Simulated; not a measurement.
A run. Input:

Input:
```yaml
crystal:
  lattice:
    - [3.1413263961, 0.0, 0.0]
    - [-1.570663198, 2.7204684606, 0.0]
    - [0.0, 0.0, 7.6704239924]
  atoms:
    - { symbol: Hf, position: [0.0, 0.0, 0.9960621039] }
    - { symbol: Sc, position: [0.3333333333, 0.6666666667, 0.3381153279] }
    - { symbol: Ta, position: [0.6666666667, 0.3333333333, 0.6671654889] }
    - { symbol: N, position: [0.6666666667, 0.3333333333, 0.1646148992] }
    - { symbol: N, position: [0.0, 0.0, 0.5050537105] }
    - { symbol: N, position: [0.3333333333, 0.6666666667, 0.8289884697] }
kpoints:
  mp_grid: { grid: [15, 15, 6] }
basis: { xc_grid: 2 }
hamiltonian:
  xc: pbesol
  pseudopotentials: { paw: { folder: ./paw }, kind: paw }
scf:
  occupations: { method: gaussian, width: 0.05 }
relax:
  f_tol: 0.002
  max_steps: 60
  cell: { stress_tol: 0.03 }
output: { eigenvalues: true }
```

Output (shortened):

```
Pseudopotential: Hf, paw, valence charge 26
Pseudopotential: Sc, paw, valence charge 11
Pseudopotential: Ta, paw, valence charge 13
Pseudopotential: N, paw, valence charge 5
Functional definition: PBEsol
Crystal: 6 atoms, lattice volume = 65.551 Å³
Basis set: ecut = 420 eV, 1261 PW (Γ), exchange–correlation on 48×48×108 points (8 copies of the dense FFT grid, shifted against one another)
Bands: 39, of which v1, the nominal top of the filled ones, is band 33 counted from 1 (32 counted from 0)
Symmetry: 6 space group operations
Space group: P3m1 (ITA 156), of the structure as read, at distance tolerance 4.0e-5 Å
k-points: 146 of 1350 (time reversal used)
SCF 1 converged in 12 iterations: F = -28663.506140 eV  dr2 = 4.32e-8
relax step   1: F+E_penalty+E_count = -28663.50613951 eV  Δ(F+E_penalty+E_count) = +0.000e0 eV  max|allowed force component| = 5.223e-2 eV/Å  Δτ_max = 0.0000 Å  P = +0.054 GPa  Ω = 65.551 Å³  (12 SCF iters, dr2 threshold 1.00e-7 eV, accepted)
Crystal: 6 atoms, lattice volume = 65.567 Å³
SCF 2 converged in 6 iterations: F = -28663.506240 eV  dr2 = 9.67e-8
relax step   2: F+E_penalty+E_count = -28663.50624004 eV  Δ(F+E_penalty+E_count) = -1.005e-4 eV  max|allowed force component| = 2.439e-2 eV/Å  Δτ_max = 0.0018 Å  P = -0.019 GPa  Ω = 65.567 Å³  energy of the carried Pulay correction = -3.138e-5 eV  (6 SCF …
Crystal: 6 atoms, lattice volume = 65.537 Å³
SCF 3 converged in 6 iterations: F = -28663.506355 eV  dr2 = 2.79e-8
relax step   3: F+E_penalty+E_count = -28663.50635469 eV  Δ(F+E_penalty+E_count) = -1.147e-4 eV  max|allowed force component| = 1.350e-2 eV/Å  Δτ_max = 0.0021 Å  P = +0.139 GPa  Ω = 65.537 Å³  energy of the carried Pulay correction = +2.742e-5 eV  (6 SCF …
Crystal: 6 atoms, lattice volume = 65.573 Å³
SCF 4 converged in 4 iterations: F = -28663.506306 eV  dr2 = 4.68e-8
relax step   4: F+E_penalty+E_count = -28663.50630618 eV  Δ(F+E_penalty+E_count) = +4.851e-5 eV  max|allowed force component| = 2.484e-3 eV/Å  Δτ_max = 0.0007 Å  P = -0.033 GPa  Ω = 65.573 Å³  energy of the carried Pulay correction = -4.471e-5 eV  (4 SCF …
Crystal: 6 atoms, lattice volume = 65.565 Å³
SCF 5 converged in 5 iterations: F = -28663.506323 eV  dr2 = 1.62e-9
relax step   5: F+E_penalty+E_count = -28663.50632338 eV  Δ(F+E_penalty+E_count) = -1.720e-5 eV  max|allowed force component| = 1.571e-3 eV/Å  Δτ_max = 0.0001 Å  P = +0.001 GPa  Ω = 65.565 Å³  energy of the carried Pulay correction = -2.872e-5 eV  (5 SCF …
Crystal: 6 atoms, lattice volume = 65.565 Å³
SCF 6 converged in 5 iterations: F = -28663.506355 eV  dr2 = 1.83e-11
relax step   6: F+E_penalty+E_count = -28663.50635490 eV  Δ(F+E_penalty+E_count) = -3.152e-5 eV  max|allowed force component| = 1.622e-3 eV/Å  Δτ_max = 0.0000 Å  P = +0.002 GPa  Ω = 65.565 Å³  stress off target by 4.12e-3 GPa  SCF on the basis re-selected at …
SCF converged after 5 iterations
Stability not checked: this state was not tested for a lower state beside it, because too few of the mixer's solves of this state at the end of the SCF gave a …
Free energy (F): -28663.506355 eV
Harris-Foulkes:  -28663.506355 eV  (|F-HF|=2.18e-11)
Internal energy: -28663.503583 eV  (E = F + TS)
E sigma→0 (E₀):  -28663.504969 eV
Entropy (-TS):   -0.002772 eV (-0.462 meV/atom)
Fermi energy:    19.400303 eV
--- Per-component energies (eV) ---
  E_band       = -42.218531
  E_kinetic    = 1403.728533
  E_local      = -8869.175223  (includes V_loc(G=0)·N_el)
  E_nonlocal   = 306.200511
  E_hartree    = 4172.652302
  E_xc         = -850.830959
  E_vxc        = -825.839146  (∫ρ·V_xc dr)
  E_paw        = -17095.304709  (= ΣΔE_a)
  E_vpaw       = -402.440304  (= ΣTr[D̂ρ^β])
  E_aug_tail   = 0.002635  (compensation charges beyond the density's cutoff)
  E_ewald      = -7732.454764
  E_core_change = 1.678091  (= ΣΔE_core)
  E_smearing   = -0.002772  (= −TS)
  E_closure    = 0.000000  (closes the sum)
  Σ components = -28663.506355   (vs F -28663.506355, Δ=0.00e0)
--- Forces (eV/Å), atoms counted from 1 ---
  atom   1  Hf     0.00000000     0.00000000    -0.00162221
  atom   2  Sc     0.00000000     0.00000000    -0.00064073
  atom   3  Ta     0.00000000     0.00000000    -0.00031704
  atom   4  N      0.00000000     0.00000000     0.00152966
  atom   5  N      0.00000000     0.00000000     0.00084392
  atom   6  N      0.00000000     0.00000000     0.00020795
  max |Σ_I F_I| component: 1.56e-6 eV/Å
--- Stress (GPa, compression-positive) ---
        0.004122       0.000000       0.000000
        0.000000       0.004122       0.000000
        0.000000       0.000000      -0.002059
  P = ⅓ Tr σ = 0.0021 GPa (0.021 kbar)
--- Band table (eV; the first three rows and the last of 146) ---
  k-point 0: bands = ["-49.6484", "-43.1227", "-29.8554", "-16.2967", "-15.9883", "-15.9883", "-12.0755", "-11.5520", "-11.5520", "-8.8006", "-8.3754", "-8.3754", "1.8221", "3.9464", "4.2719", "6.9860", "6.9860", "6.9891", "7.0255", "7.0461", "7.0461", …
  k-point 1: bands = ["-49.6484", "-43.1227", "-29.8553", "-16.2968", "-15.9883", "-15.9883", "-12.0745", "-11.5520", "-11.5520", "-8.8023", "-8.3754", "-8.3754", "1.8655", "3.6865", "4.5031", "6.9860", "6.9860", "6.9900", "7.0328", "7.0461", "7.0461", …
  k-point 2: bands = ["-49.6484", "-43.1227", "-29.8553", "-16.2972", "-15.9883", "-15.9883", "-12.0724", "-11.5520", "-11.5520", "-8.8057", "-8.3754", "-8.3754", "1.9660", "3.3728", "4.7457", "6.9861", "6.9861", "6.9913", "7.0461", "7.0461", "7.0493", …
  k-point 145: bands = ["-49.6111", "-43.0646", "-29.7680", "-16.4028", "-16.4018", "-16.1483", "-12.1451", "-12.1335", "-11.8532", "-8.7854", "-8.7760", "-8.6413", "3.3010", "4.1330", "4.6688", "6.9901", "7.0133", "7.0161", "7.0390", "7.0533", "7.0713", …
--- Relaxed structure (5 steps of the walk, 5 accepted, 1 SCFs on fresh bases) ---
  F+E_penalty+E_count = -28663.50635490 eV   max|allowed force component| = 1.622e-3 eV/Å   (the final SCF, on the basis selected at the relaxed cell)
  cell:  # Å, volume = 65.5652 Å³
    - [3.1421145749955697, -2.8874763873785997e-11, 0.0]
    - [-1.5710572874727786, 2.7211510435619455, 0.0]
    - [0.0, 0.0, 7.6682935492482684]
  atoms:
    - { symbol: Hf, position: [0.0, 0.0, 0.9963167035794992] }
    - { symbol: Sc, position: [0.3333333333333334, 0.6666666666666667, 0.3379066434499165] }
    - { symbol: Ta, position: [0.6666666666666667, 0.3333333333333333, 0.6671286523812169] }
    - { symbol: N, position: [0.6666666666666667, 0.3333333333333333, 0.1645902969427387] }
    - { symbol: N, position: [0.0, 0.0, 0.5054340794164043] }
    - { symbol: N, position: [0.3333333333333334, 0.6666666666666667, 0.8286236243302252] }
```

Cost: around 2.8 core-minutes (rough) on shared cores.

The start of the workflow was typed in or built on a structure type; neither database checked (COD, Materials Project) lists it. Whether it is the stable phase at ambient conditions was not checked. The PBEsol relaxation kept the symmetry of its start; whether a distortion lowers the energy is not shown. The run is not spin-polarised. Scalar-relativistic: spin–orbit coupling is off unless named, which matters more the heavier the elements.

Potentials: the earlier of the program's two PAW sets. The files were generated under PBE; for other functionals the program regenerates the frozen cores, and for LDA and PBEsol the local potential too.

The program is a plane-wave DFT code.
